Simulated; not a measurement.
Input:

Input:
```yaml
crystal:
  lattice:
    - [0.0, 3.003624588, 3.003624588]
    - [3.003624588, 0.0, 3.003624588]
    - [3.003624588, 3.003624588, 0.0]
  atoms:
    - { symbol: S, position: [0.0, 0.0, 0.0] }
    - { symbol: Pb, position: [0.5, 0.5, 0.5] }
kpoints:
  mp_grid: { grid: [8, 8, 8] }
basis: { xc_grid: 2 }
hamiltonian:
  xc: pbe
  pseudopotentials: { kind: paw }
scf:
  occupations: { method: gaussian, width: 0.01 }
relax:
  f_tol: 0.01
  max_steps: 60
  cell: { stress_tol: 0.008 }
output: { eigenvalues: true }
```

Output (shortened):

```
Pseudopotential: S, paw, valence charge 6
Pseudopotential: Pb, paw, valence charge 14
Functional definition: PBE
Crystal: 2 atoms, lattice volume = 54.196 Å³
Basis set: ecut = 420 eV, 1067 PW (Γ), exchange–correlation on 60×60×60 points (8 copies of the dense FFT grid, shifted against one another)
Bands: 14, of which v1, the nominal top of the filled ones, is band 10 counted from 1 (9 counted from 0)
Symmetry: 48 space group operations
Space group: Fm-3m (ITA 225), of the structure as read, at distance tolerance 3.8e-5 Å
k-points: 29 of 512
SCF iter   1: F=—  HF=-12809.572913 eV  |F-HF|=—  |Δ(HF+E_count)|=         —  Δρ=1.07e-3  dr2=1.05e-3  ethr=1.77e-3  ⟨swp⟩=6.4  Hψ=2440  notcnv=0
preconditioner: auto → none
SCF iter   2: F=—  HF=-12809.571537 eV  |F-HF|=—  |Δ(HF+E_count)|=   1.38e-3  Δρ=4.87e-4  dr2=1.35e-4  ethr=5.27e-6  ⟨swp⟩=2.1  Hψ=1045  notcnv=0
SCF iter   3: F=—  HF=-12809.571536 eV  |F-HF|=—  |Δ(HF+E_count)|=   1.05e-6  Δρ=1.66e-4  dr2=1.54e-5  ethr=6.73e-7  ⟨swp⟩=2.0  Hψ=764  notcnv=0
SCF iter   4: F=—  HF=-12809.571538 eV  |F-HF|=—  |Δ(HF+E_count)|=   2.61e-6  Δρ=4.84e-5  dr2=1.28e-6  ethr=7.71e-8  ⟨swp⟩=2.1  Hψ=513  notcnv=0
iter 5 did not close the SCF: its close was put off for the readings that it lacked (scf_convergence_deferred on its scf_iter line)
SCF iter   5: F=-12809.571539 eV  HF=-12809.571539 eV  |F-HF|=3.81e-9  |Δ(HF+E_count)|=   3.07e-7  Δρ=5.54e-6  dr2=1.44e-8  ethr=6.42e-9  ⟨swp⟩=2.0  Hψ=666  notcnv=0
SCF iter   6: F=-12809.571539 eV  HF=-12809.571539 eV  |F-HF|=2.40e-10  |Δ(HF+E_count)|=   3.84e-9  Δρ=7.88e-7  dr2=3.25e-10  ethr=7.18e-11  ⟨swp⟩=2.0  Hψ=1359  notcnv=0
SCF 1 converged in 6 iterations: F = -12809.571539 eV  dr2 = 3.25e-10
relax step   1: F+E_penalty+E_count = -12809.57153852 eV  Δ(F+E_penalty+E_count) = +0.000e0 eV  max|allowed force component| = 0.0 eV/Å  Δτ_max = 0.0000 Å  P = +0.038 GPa  Ω = 54.196 Å³  (6 SCF iters, dr2 threshold 1.00e-7 eV, accepted)
Crystal: 2 atoms, lattice volume = 54.253 Å³
iter 1 solved again at ethr=7.55e-9 eV; its pass at ethr=3.10e-3 eV (dr2=1.51e-6 eV) is discarded
SCF iter   1: F=—  HF=-12809.571541 eV  |F-HF|=—  |Δ(HF+E_count)|=         —  Δρ=2.07e-5  dr2=3.55e-7  ethr=7.55e-9  ⟨swp⟩=2.7  Hψ=2796  notcnv=0
preconditioner: auto → none
SCF iter   2: F=—  HF=-12809.571537 eV  |F-HF|=—  |Δ(HF+E_count)|=   4.49e-6  Δρ=1.07e-5  dr2=7.85e-8  ethr=1.78e-9  ⟨swp⟩=2.0  Hψ=536  notcnv=0
iter 3 did not close the SCF: its close was put off for the readings that it lacked (scf_convergence_deferred on its scf_iter line)
SCF iter   3: F=-12809.571537 eV  HF=-12809.571537 eV  |F-HF|=2.76e-10  |Δ(HF+E_count)|=   2.88e-8  Δρ=1.72e-6  dr2=1.34e-9  ethr=3.92e-10  ⟨swp⟩=2.2  Hψ=536  notcnv=0
iter 4 did not close the SCF: its close was put off for the readings that it lacked (scf_convergence_deferred on its scf_iter line)
SCF iter   4: F=-12809.571537 eV  HF=-12809.571537 eV  |F-HF|=3.27e-11  |Δ(HF+E_count)|=  6.06e-10  Δρ=4.04e-7  dr2=9.58e-11  ethr=6.71e-12  ⟨swp⟩=2.0  Hψ=682  notcnv=0
iter 5 did not close the SCF: its close was put off for the readings that it lacked (scf_convergence_deferred on its scf_iter line)
SCF iter   5: F=-12809.571537 eV  HF=-12809.571537 eV  |F-HF|=1.82e-12  |Δ(HF+E_count)|=  6.00e-11  Δρ=5.59e-8  dr2=1.28e-12  ethr=1.00e-12  ⟨swp⟩=2.4  Hψ=621  notcnv=0
SCF iter   6: F=-12809.571537 eV  HF=-12809.571537 eV  |F-HF|=7.28e-12  |Δ(HF+E_count)|=  5.46e-12  Δρ=6.84e-9  dr2=1.26e-14  ethr=1.00e-12  ⟨swp⟩=1.1  Hψ=931  notcnv=0
SCF 2 converged in 6 iterations: F = -12809.571537 eV  dr2 = 1.26e-14
relax step   2: F+E_penalty+E_count = -12809.57153663 eV  Δ(F+E_penalty+E_count) = +1.893e-6 eV  max|allowed force component| = 0.0 eV/Å  Δτ_max = 0.0000 Å  P = -0.018 GPa  Ω = 54.253 Å³  energy of the carried Pulay correction = -5.517e-6 eV  (6 SCF iters, …
Crystal: 2 atoms, lattice volume = 54.235 Å³
iter 1 solved again at ethr=7.54e-10 eV; its pass at ethr=3.10e-3 eV (dr2=1.51e-7 eV) is discarded
SCF iter   1: F=—  HF=-12809.571544 eV  |F-HF|=—  |Δ(HF+E_count)|=         —  Δρ=6.62e-6  dr2=3.55e-8  ethr=7.54e-10  ⟨swp⟩=2.8  Hψ=2802  notcnv=0
preconditioner: auto → none
SCF iter   2: F=—  HF=-12809.571539 eV  |F-HF|=—  |Δ(HF+E_count)|=   4.44e-6  Δρ=3.41e-6  dr2=8.01e-9  ethr=1.78e-10  ⟨swp⟩=2.0  Hψ=551  notcnv=0
iter 3 did not close the SCF: its close was put off for the readings that it lacked (scf_convergence_deferred on its scf_iter line)
SCF iter   3: F=-12809.571539 eV  HF=-12809.571539 eV  |F-HF|=4.91e-11  |Δ(HF+E_count)|=   2.96e-9  Δρ=4.60e-7  dr2=8.52e-11  ethr=4.00e-11  ⟨swp⟩=2.2  Hψ=528  notcnv=0
iter 4 did not close the SCF: its close was put off for the readings that it lacked (scf_convergence_deferred on its scf_iter line)
SCF iter   4: F=-12809.571539 eV  HF=-12809.571539 eV  |F-HF|=9.09e-12  |Δ(HF+E_count)|=  6.91e-11  Δρ=1.33e-7  dr2=9.92e-12  ethr=1.00e-12  ⟨swp⟩=2.5  Hψ=691  notcnv=0
iter 5 did not close the SCF: its close was put off for the readings that it lacked (scf_convergence_deferred on its scf_iter line)
SCF iter   5: F=-12809.571539 eV  HF=-12809.571539 eV  |F-HF|=3.64e-12  |Δ(HF+E_count)|=  1.09e-11  Δρ=2.40e-8  dr2=2.55e-13  ethr=1.00e-12  ⟨swp⟩=1.0  Hψ=406  notcnv=0
iter 6 did not close the SCF: its close was put off for the readings that it lacked (scf_convergence_deferred on its scf_iter line)
SCF iter   6: F=-12809.571539 eV  HF=-12809.571539 eV  |F-HF|=0.00e0  |Δ(HF+E_count)|=  1.82e-12  Δρ=5.08e-9  dr2=1.41e-14  ethr=1.00e-12  ⟨swp⟩=1.0  Hψ=406  notcnv=0
SCF iter   7: F=-12809.571539 eV  HF=-12809.571539 eV  |F-HF|=9.09e-12  |Δ(HF+E_count)|=  5.46e-12  Δρ=1.27e-9  dr2=6.12e-16  ethr=1.00e-12  ⟨swp⟩=1.6  Hψ=953  notcnv=0
SCF 3 converged in 7 iterations: F = -12809.571539 eV  dr2 = 6.12e-16
relax step   3: F+E_penalty+E_count = -12809.57153942 eV  Δ(F+E_penalty+E_count) = -2.796e-6 eV  max|allowed force component| = 0.0 eV/Å  Δτ_max = 0.0000 Å  P =  0.000 GPa  Ω = 54.235 Å³  energy of the carried Pulay correction = -3.753e-6 eV  (7 SCF iters, …
Crystal: 2 atoms, lattice volume = 54.235 Å³
iter 1 solved again at ethr=2.83e-7 eV; its pass at ethr=3.10e-3 eV (dr2=5.66e-5 eV) is discarded
SCF iter   1: F=—  HF=-12809.571552 eV  |F-HF|=—  |Δ(HF+E_count)|=         —  Δρ=2.66e-6  dr2=1.21e-9  ethr=2.83e-7  ⟨swp⟩=3.4  Hψ=3610  notcnv=0
preconditioner: auto → none
SCF iter   2: F=—  HF=-12809.571548 eV  |F-HF|=—  |Δ(HF+E_count)|=   3.34e-6  Δρ=1.04e-6  dr2=2.44e-10  ethr=6.03e-12  ⟨swp⟩=2.9  Hψ=910  notcnv=0
SCF iter   3: F=—  HF=-12809.571548 eV  |F-HF|=—  |Δ(HF+E_count)|=  1.46e-11  Δρ=5.73e-7  dr2=4.78e-11  ethr=1.22e-12  ⟨swp⟩=2.0  Hψ=681  notcnv=0
SCF iter   4: F=—  HF=-12809.571548 eV  |F-HF|=—  |Δ(HF+E_count)|=  3.82e-11  Δρ=6.89e-8  dr2=1.88e-12  ethr=2.39e-13 (applied; sched 1.00e-12)  ⟨swp⟩=2.9  Hψ=692  notcnv=0
iter 5 did not close the SCF: its close was put off for the readings that it lacked (scf_convergence_deferred on its scf_iter line)
SCF iter   5: F=-12809.571548 eV  HF=-12809.571548 eV  |F-HF|=1.46e-11  |Δ(HF+E_count)|=  9.09e-12  Δρ=3.43e-8  dr2=4.20e-13  ethr=9.41e-15 (applied; sched 1.00e-12)  ⟨swp⟩=1.6  Hψ=476  notcnv=0
iter 6 did not close the SCF: its close was put off for the readings that it lacked (scf_convergence_deferred on its scf_iter line)
SCF iter   6: F=-12809.571548 eV  HF=-12809.571548 eV  |F-HF|=3.64e-12  |Δ(HF+E_count)|=  7.28e-12  Δρ=1.06e-8  dr2=3.39e-14  ethr=2.56e-15 (applied; sched 1.00e-12)  ⟨swp⟩=2.0  Hψ=685  notcnv=0
iter 7 did not close the SCF: its close was put off for the readings that it lacked (scf_convergence_deferred on its scf_iter line)
SCF iter   7: F=-12809.571548 eV  HF=-12809.571548 eV  |F-HF|=1.27e-11  |Δ(HF+E_count)|=  9.09e-12  Δρ=4.63e-10  dr2=5.63e-17  ethr=2.56e-15 (applied; sched 1.00e-12)  ⟨swp⟩=1.0  Hψ=406  notcnv=0
iter 8 did not close the SCF: its close was put off for the readings that it lacked (scf_convergence_deferred on its scf_iter line)
SCF iter   8: F=-12809.571548 eV  HF=-12809.571548 eV  |F-HF|=1.82e-12  |Δ(HF+E_count)|=    0.00e0  Δρ=2.29e-10  dr2=1.87e-17  ethr=2.56e-15 (applied; sched 1.00e-12)  ⟨swp⟩=1.0  Hψ=406  notcnv=0
SCF iter   9: F=-12809.571548 eV  HF=-12809.571548 eV  |F-HF|=5.46e-12  |Δ(HF+E_count)|=  1.09e-11  Δρ=7.36e-11  dr2=2.84e-18  ethr=1.00e-12  ⟨swp⟩=1.0  Hψ=930  notcnv=0
SCF 4 converged in 9 iterations: F = -12809.571548 eV  dr2 = 2.84e-18
relax step   4: F+E_penalty+E_count = -12809.57154829 eV  Δ(F+E_penalty+E_count) = -8.871e-6 eV  max|allowed force component| = 0.0 eV/Å  Δτ_max = 0.0000 Å  P =  0.000 GPa  Ω = 54.235 Å³  stress off target by 1.46e-5 GPa  SCF on the basis re-selected at this …
basis re-selected at this cell: Δ(F+E_penalty+E_count) = -8.871e-6 eV, ΔP = +0.000 GPa vs the last step
the relaxation is at rest under the 48 symmetry operations that the run kept from its start: a minimum is not shown …
SCF converged after 9 iterations
Stability not checked: this state was not tested for a lower state beside it, because too few of the mixer's solves of this state at the end of the SCF gave a …
Free energy (F): -12809.571548 eV
Harris-Foulkes:  -12809.571548 eV  (|F-HF|=5.46e-12)
Internal energy: -12809.571548 eV  (E = F + TS)
E sigma→0 (E₀):  -12809.571548 eV
Fermi energy:    8.062472 eV
--- Per-component energies (eV) ---
  E_band       = -64.762580
  E_kinetic    = 392.565295
  E_local      = -1249.907046  (includes V_loc(G=0)·N_el)
  E_nonlocal   = 378.450376
  E_hartree    = 484.639625
  E_xc         = -318.126423
  E_vxc        = -219.934165  (∫ρ·V_xc dr)
  E_paw        = -11003.279314  (= ΣΔE_a)
  E_vpaw       = -335.216342  (= ΣTr[D̂ρ^β])
  E_aug_tail   = 0.000051  (compensation charges beyond the density's cutoff)
  E_ewald      = -1493.914112
  E_smearing   =  0.000000  (= −TS)
  E_closure    = 0.000000  (closes the sum)
  Σ components = -12809.571548   (vs F -12809.571548, Δ=0.00e0)
  [band-id]    e_kinetic+e_local+e_nonlocal+2·e_hartree+e_vxc+e_vpaw+e_augmentation_tail = -64.762580   (vs E_band -64.762580, Δ=4.27e-8)
--- Forces (eV/Å), atoms counted from 1 ---
  atom   1  S      0.00000000     0.00000000     0.00000000
  atom   2  Pb     0.00000000     0.00000000     0.00000000
  max |Σ_I F_I| component: 0.0 eV/Å
--- Stress (GPa, compression-positive) ---
       -0.000015       0.000000       0.000000
        0.000000      -0.000015       0.000000
        0.000000       0.000000      -0.000015
  P = ⅓ Tr σ =  0.0000 GPa ( 0.000 kbar)
--- Band table (eV; the first three rows and the last of 29) ---
  k-point 0: bands = ["-8.9225", "-8.9225", "-8.9225", "-8.9056", "-8.9056", "-5.4054", "1.7538", "5.8650", "5.8650", "5.8650", "12.9491", "12.9491", "12.9491", "14.6483"]
  k-point 1: bands = ["-8.9217", "-8.9196", "-8.9196", "-8.9065", "-8.9065", "-5.2805", "1.3595", "5.9037", "5.9037", "6.1543", "11.7974", "12.2291", "12.2291", "14.5840"]
  k-point 2: bands = ["-8.9233", "-8.9233", "-8.9203", "-8.8981", "-8.8981", "-4.9356", "0.4888", "6.0136", "6.0136", "6.7448", "10.2185", "11.0848", "11.0848", "14.7512"]
  k-point 28: bands = ["-8.9946", "-8.9080", "-8.9080", "-8.9039", "-8.8701", "-3.8505", "0.0515", "3.7165", "3.7165", "6.9048", "10.0605", "12.4977", "12.4977", "15.9387"]
--- Relaxed structure (3 steps of the walk, 3 accepted, 1 SCFs on fresh bases) ---
  F+E_penalty+E_count = -12809.57154829 eV   max|allowed force component| = 0.0 eV/Å   (the final SCF, on the basis selected at the relaxed cell)
  cell:  # Å, volume = 54.2351 Å³
    - [0.0, 3.0043472482970435, 3.0043472482970435]
    - [3.0043472482970435, 0.0, 3.0043472482970435]
    - [3.0043472482970435, 3.0043472482970435, 0.0]
  atoms:
    - { symbol: S, position: [0.0, 0.0, 0.0] }
    - { symbol: Pb, position: [0.5, 0.5, 0.5] }
```

Cost: very roughly 4 core-seconds on shared cores.

The cell was relaxed with PBE under the symmetry of its start. Scalar-relativistic: spin–orbit coupling is off unless named, which matters more the heavier the elements.

Potentials: the later of the program's two PAW sets.

The program is a plane-wave DFT code.
